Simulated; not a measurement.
Name crystals whose computed values (LDA in a plane-wave PAW code) fall in these windows: B₀ by P(V) fit (GPa) 270 to 330; G_Hill (GPa) 110 to 170.



```json
[
 {"crystal": "ScIr3, Cu3Au type", "B₀ by P(V) fit (GPa)": "288", "G_Hill (GPa)": "139"},
 {"crystal": "ZrN, NiAs type", "B₀ by P(V) fit (GPa)": "278", "G_Hill (GPa)": "167"},
 {"crystal": "TiPt3, Cu3Au type", "B₀ by P(V) fit (GPa)": "283", "G_Hill (GPa)": "130"},
 {"crystal": "NbIr, L1₀ or tetragonal B2", "B₀ by P(V) fit (GPa)": "294", "G_Hill (GPa)": "119"},
 {"crystal": "Ta2C, P-3m1 (Ta on 2d, C on 1a)", "B₀ by P(V) fit (GPa)": "282", "G_Hill (GPa)": "147"}
]
```
Others may fit too.

Not the usual ambient phase: ZrN, NiAs type. Standing as an ambient phase not checked: ScIr3, Cu3Au type; NbIr, L1₀ or tetragonal B2; Ta2C, P-3m1 (Ta on 2d, C on 1a). Perhaps ordered models of mixed-site phases: ScIr3, Cu3Au type. All cells were relaxed under the symmetry of their starts (and spin orders); stability against distortions was not tested throughout. Rows with no word on spin ran without spin polarisation. Spin–orbit coupling is left out wherever it is not named.

Potentials: the later of the program's two PAW sets.
